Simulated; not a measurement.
An input:

Input:
```yaml
crystal:
  lattice:
    - [2.8315745658, 0.0, 0.0]
    - [-1.4157872829, 2.4522155067, 0.0]
    - [0.0, 0.0, 5.6350292019]
  atoms:
    - { symbol: Mo, position: [0.0, 0.0, 0.0] }
    - { symbol: Mo, position: [0.0, 0.0, 0.5] }
    - { symbol: N, position: [0.6666666667, 0.3333333333, 0.25] }
    - { symbol: N, position: [0.3333333333, 0.6666666667, 0.75] }
kpoints:
  mp_grid: { grid: [17, 17, 7] }
basis: { xc_grid: 2 }
hamiltonian:
  xc: pbesol
  pseudopotentials: { kind: paw }
scf:
  occupations: { method: gaussian, width: 0.05 }
relax:
  f_tol: 0.002
  max_steps: 60
  cell: { stress_tol: 0.03 }
output: { eigenvalues: true }
```

Task: How many symmetry operations and irreducible k-points will the run report?

Result: 24 operations, 132 of 2023 k-points.

Task: With a cutoff of 420 eV, how many plane waves at Γ?

Result: 799.

It took around 21 core-seconds (rough) on shared server cores.

Space group P6_3/mmc (NiAs type). The first step of the workflow began from a Materials Project structure, measured or hypothetical; the Crystallography Open Database copy checked does not list it. COD files the formula under space group No. 186, so this cell is another polymorph or a model. Its standing as an ambient phase is unchecked. The cell was relaxed with PBEsol under the symmetry of its start; its stability against distortions is not shown here. The run is not spin-polarised.

Potentials: the later of the program's two PAW sets.

The program is a plane-wave DFT code.
